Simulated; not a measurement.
Question: Each is relaxed and computed with plane-wave PAW PBE. Which is the only one with a gap?
A) BeS, zinc blende
B) InAs, zinc blende
C) GaSb, zinc blende
D) InSb, zinc blende

Answer: A, BeS, zinc blende. BeS: gap 3.15 eV (indirect); InSb: metal; GaSb: metal; InAs: metal. The last three are in reality narrow-gap semiconductors, whose gaps PBE closes here. All cells were relaxed under the symmetry of their starts (and spin orders); stability against distortions was not tested throughout. Spin–orbit coupling is left out wherever it is not named.

Potentials: the later of the program's two PAW sets.
